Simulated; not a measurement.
TiS₂ (CdI2 type, P-3m1) under volume change, PBE+D3(BJ) (plane waves, PAW), shape and atoms relaxed at each volume.

```json
[
 {"V (Å³/atom)": "16.375", "E − E(relaxed) (meV/atom)": "24.9", "P (GPa)": "5.58"},
 {"V (Å³/atom)": "16.915", "E − E(relaxed) (meV/atom)": "10.1", "P (GPa)": "3.26"},
 {"V (Å³/atom)": "17.455", "E − E(relaxed) (meV/atom)": "2.3", "P (GPa)": "1.42"},
 {"V (Å³/atom)": "17.995", "E − E(relaxed) (meV/atom)": "0.0", "P (GPa)": "0.01"},
 {"V (Å³/atom)": "18.535", "E − E(relaxed) (meV/atom)": "1.8", "P (GPa)": "-1.01"},
 {"V (Å³/atom)": "19.075", "E − E(relaxed) (meV/atom)": "___", "P (GPa)": "___"},
 {"V (Å³/atom)": "19.614", "E − E(relaxed) (meV/atom)": "___", "P (GPa)": "___"}
]
```

Task: Complete the blanks.

Result: 
- 19.614, E − E(relaxed) (meV/atom): 12.6
- 19.614, P (GPa): -2.14
- 19.075, E − E(relaxed) (meV/atom): 6.2
- 19.075, P (GPa): -1.64

Task: What does a third-order Birch–Murnaghan fit give for V₀, B₀ and B′?

Result: V₀ = 18.01 Å³/atom, B₀ = 38.5 GPa, B′ = 9.4.

The cell was relaxed with PBE+D3(BJ) under the symmetry of its start. The run is not spin-polarised.

Potentials: the earlier of the program's two PAW sets.
